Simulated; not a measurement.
Here is the system:

P₃N₅:
```cif
data_N20P12
_chemical_formula_sum 'P12 N20'
_space_group_name_H-M_alt 'C2/c'
_space_group_IT_number 15
_space_group_name_Hall '-C 2yc'
_cell_length_a 8.13220
_cell_length_b 5.86261
_cell_length_c 9.18285
_cell_angle_alpha 90.000
_cell_angle_beta 115.728
_cell_angle_gamma 90.000
loop_
_atom_site_label
_atom_site_type_symbol
_atom_site_symmetry_multiplicity
_atom_site_Wyckoff_symbol
_atom_site_fract_x
_atom_site_fract_y
_atom_site_fract_z
_atom_site_occupancy
P1 P 4 e 0.00000 0.51742 0.25000 1
P2 P 8 f 0.13399 0.20406 0.55512 1
N1 N 8 f 0.14480 0.35533 0.40010 1
N2 N 8 f 0.36855 0.13879 0.30864 1
N3 N 4 a 0.00000 0.00000 0.00000 1
```
(The calculation used a cell of 16 atoms; values per cell refer to that cell.)

This is the r²SCAN-relaxed structure.

Problem. All from the unnamed program at the r²SCAN level (PAW), unless another level is named. Predict the HSE06 gap on the r²SCAN cell.

Solution. 5.06 eV.

Problem. What about the band gap?

Solution. 4.15 eV (indirect).

Problem. Predict the smallest direct gap on the standard path.

Solution. 4.41 eV.

Problem. Next, the formation energy from the elements (no fitted shifts)?

Solution. -0.41 eV/atom.

Problem. Predict the weight of the valence-edge state by species (Voronoi cells).

Solution. N 94 %, P 6 %.

The workflow started from a Materials Project entry (that database holds measured and hypothetical structures alike); the Crystallography Open Database copy checked does not list it. Whether it is the stable phase at ambient conditions was not checked. Symmetry was held in the r²SCAN relaxation; its stability against distortions is not shown here. The references are the lowest solids computed at this level, not always the standard phases (solids in place of the gases).

Potentials: the later of the program's two PAW sets.
